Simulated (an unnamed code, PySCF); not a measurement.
Au2 (SMILES [Au][Au]): values from several kinds of calculation

```csv
quantity,value,level,conditions
dipole moment,0.00 D,"B3LYP/def2-TZVPD, PySCF",[1]
dipole moment,0.00 D,"HF/def2-TZVPD, PySCF",[2]
dipole moment,0.00 D,"PBE/def2-TZVPD, PySCF",[1]
dipole moment,0.00 D,"PBE/def2-TZVPD, PySCF",[2]
dipole moment,0.00 D,"ωB97X/def2-TZVPD, PySCF",[1]
highest occupied level,-7.05 eV,"B3LYP/def2-TZVPD, PySCF",[1]
highest occupied level,-7.86 eV,"HF/def2-TZVPD, PySCF",[2]
highest occupied level,-6.35 eV,"PBE/def2-TZVPD, PySCF",[2]
highest occupied level,-6.33 eV,"PBE/def2-TZVPD, PySCF",[1]
highest occupied level,-8.90 eV,"ωB97X/def2-TZVPD, PySCF",[1]
mean static polarisability,72.9 bohr³,"B3LYP/def2-TZVPD, PySCF",[1]
mean static polarisability,84.0 bohr³,"HF/def2-TZVPD, PySCF",[2]
mean static polarisability,71.8 bohr³,"PBE/def2-TZVPD, PySCF",[1]
mean static polarisability,72.4 bohr³,"PBE/def2-TZVPD, PySCF",[2]
mean static polarisability,76.2 bohr³,"ωB97X/def2-TZVPD, PySCF",[1]
orbital gap,3.34 eV,"B3LYP/def2-TZVPD, PySCF",[1]
orbital gap,7.58 eV,"HF/def2-TZVPD, PySCF",[2]
orbital gap,2.04 eV,"PBE/def2-TZVPD, PySCF",[1]
orbital gap,7.43 eV,"ωB97X/def2-TZVPD, PySCF",[1]
atomisation energy,50.2 kcal/mol,"CCSD(T)/CBS(def2-TZVPP,def2-QZVPP) + [CCSDT(Q) - CCSD(T)]/def2-TZVPP, the unnamed code",[3]
atomisation energy De,206.6 kJ/mol,"CCSD(T)/CBS(def2-TZVPPD,def2-QZVPPD), the unnamed code",[4]
vertical ionisation energy (to the doublet),9.2 eV,"CCSD(T)/CBS(def2-TZVPPD,def2-QZVPPD), the unnamed code",[4]
```

[1] gas phase, geometry PBE-D3(BJ)/def2-TZVPD. [2] gas phase, geometry B3LYP-D3(BJ)/def2-TZVPD. [3] electronic, to ground-state atoms. No spin-orbit coupling. [4] geometry B3LYP-D3(BJ)/def2-TZVP (unnamed code). Frozen core, no spin-orbit coupling.

Levels differ between rows, so values are not all on one footing.
